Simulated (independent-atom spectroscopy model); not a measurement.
## X-ray reflectivity of AlN / Sn / WO₃ / Si

Simulated: specular X-ray reflectivity by Parratt recursion with Névot-Croce roughness and Henke factors; no beam divergence or background; θ is the grazing angle of incidence, not 2θ. Photon energy 8047.8 eV; layers from the top.

```csv
layer,density (g/cm³),thickness (nm),roughness of its top (nm)
AlN,3.1,34.7,0.28
Sn,7.01,11.5,0.57
WO₃,6.91,2.63,0.83
Si,2.33,substrate,0.88
```

```csv
θ (°),log₁₀ R
0.07,0.00
0.09,0.00
0.11,-0.01
0.13,-0.01
0.15,-0.01
0.17,-0.01
0.19,-0.01
0.21,-0.02
0.23,-0.02
0.25,-0.05
0.27,-0.36
0.29,-0.19
0.31,-0.23
0.33,-0.64
0.35,-0.48
0.37,-0.48
0.39,-0.89
0.41,-1.67
0.43,-1.38
0.45,-1.50
0.47,-1.80
0.49,-1.87
0.51,-2.26
0.53,-2.96
0.55,-1.91
0.57,-1.67
0.59,-1.83
0.61,-2.48
0.63,-3.13
0.65,-2.40
0.67,-2.33
0.69,-2.56
0.71,-2.81
0.73,-2.97
0.75,-3.63
0.77,-3.64
0.79,-2.74
0.81,-2.50
0.83,-2.62
0.85,-3.19
0.87,-4.10
0.89,-3.08
0.91,-2.86
0.93,-3.00
0.95,-3.41
0.97,-3.86
0.99,-3.97
1.01,-4.04
1.03,-3.62
1.05,-3.26
```

The reflectivity stays below one half from 0.33° on. Away from its ends the grid shows 8 minima deeper than 0.02 in log₁₀ R, and log₁₀ R is -3.3 at 1.05°.
